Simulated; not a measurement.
Input, command and steps of a relaxation.

```yaml
crystal:
  lattice:
    - [0.0, 3.6961297559, 3.6961297559]
    - [3.6961297559, 0.0, 3.6961297559]
    - [3.6961297559, 3.6961297559, 0.0]
  atoms:
    - { symbol: Zr, position: [0.5, 0.5, 0.5] }
    - { symbol: Zr, position: [0.25, 0.25, 0.25] }
    - { symbol: Zr, position: [0.75, 0.75, 0.75] }
    - { symbol: Sc, position: [0.0, 0.0, 0.0] }
basis:
  ecutwfc: 420
kpoints:
  mp_grid: { grid: [4, 4, 4] }
hamiltonian:
  xc: pbe
scf:
  occupations: { method: gaussian, width: 0.1 }
  lower_state_search: "off"
output:
  forces: true
  stress: true
  eigenvalues: true
relax:
  adjacent_minimum: "off"
  f_tol: 0.04
  max_steps: 70
  cell: { stress_tol: 0.4 }
```

```bash
dft run input.yaml --threads 1 --pin off --max-ram 2560MiB --backend cpu --events-out ev --progress --plain --runs-dir out
```

Level of theory: DFT PBE, scalar-relativistic, plane waves, PAW.

Of 5 frames 5 are shown, positions in Å and forces in eV/Å; the SCF threshold varies from step to step. Steps run on the plane waves of an earlier cell, with a Pulay correction in the pressure. The basis is chosen afresh for the last frame, the zero of the energies, and at times for earlier ones too; energy and pressure step there, also at an unchanged geometry.

```xyz
4
Lattice="0.0000 3.6961 3.6961 3.6961 0.0000 3.6961 3.6961 3.6961 0.0000" Properties=species:S:1:pos:R:3:forces:R:3 pbc="T T T" step=1 free_energy_over_end_meV_per_atom=45.00 pressure_GPa=-6.34
Zr    3.6961    3.6961    3.6961    0.0000    0.0000    0.0000
Zr    1.8481    1.8481    1.8481    0.0000    0.0000    0.0000
Zr    5.5442    5.5442    5.5442    0.0000    0.0000    0.0000
Sc    0.0000    0.0000    0.0000    0.0000    0.0000    0.0000
4
Lattice="0.0000 3.5159 3.5159 3.5159 0.0000 3.5159 3.5159 3.5159 0.0000" Properties=species:S:1:pos:R:3:forces:R:3 pbc="T T T" step=2 free_energy_over_end_meV_per_atom=23.89 pressure_GPa=5.82
Zr    3.5159    3.5159    3.5159    0.0000    0.0000    0.0000
Zr    1.7580    1.7580    1.7580    0.0000    0.0000    0.0000
Zr    5.2739    5.2739    5.2739    0.0000    0.0000    0.0000
Sc    0.0000    0.0000    0.0000    0.0000    0.0000    0.0000
4
Lattice="0.0000 3.5977 3.5977 3.5977 0.0000 3.5977 3.5977 3.5977 0.0000" Properties=species:S:1:pos:R:3:forces:R:3 pbc="T T T" step=3 free_energy_over_end_meV_per_atom=0.10 pressure_GPa=-0.57
Zr    3.5977    3.5977    3.5977    0.0000    0.0000    0.0000
Zr    1.7989    1.7989    1.7989    0.0000    0.0000    0.0000
Zr    5.3966    5.3966    5.3966    0.0000    0.0000    0.0000
Sc    0.0000    0.0000    0.0000    0.0000    0.0000    0.0000
4
Lattice="0.0000 3.5901 3.5901 3.5901 0.0000 3.5901 3.5901 3.5901 0.0000" Properties=species:S:1:pos:R:3:forces:R:3 pbc="T T T" step=4 free_energy_over_end_meV_per_atom=-0.20 pressure_GPa=-0.04
Zr    3.5901    3.5901    3.5901    0.0000    0.0000    0.0000
Zr    1.7950    1.7950    1.7950    0.0000    0.0000    0.0000
Zr    5.3851    5.3851    5.3851    0.0000    0.0000    0.0000
Sc    0.0000    0.0000    0.0000    0.0000    0.0000    0.0000
4
Lattice="0.0000 3.5901 3.5901 3.5901 0.0000 3.5901 3.5901 3.5901 0.0000" Properties=species:S:1:pos:R:3:forces:R:3 pbc="T T T" step=5 free_energy_over_end_meV_per_atom=0.00 pressure_GPa=-0.04
Zr    3.5901    3.5901    3.5901    0.0000    0.0000    0.0000
Zr    1.7950    1.7950    1.7950    0.0000    0.0000    0.0000
Zr    5.3851    5.3851    5.3851    0.0000    0.0000    0.0000
Sc    0.0000    0.0000    0.0000    0.0000    0.0000    0.0000
```

The start puts this composition into another compound's structure type, which needn't suit it. At the end the space group is Fm-3m (tolerance 0.05 Å).

It took 7.1 s on 1 thread of Arm Neoverse V2, on a shared host, peak memory 0.36 GiB.

The k mesh is coarse. Spin polarisation was left out, and a magnetic state may lie lower.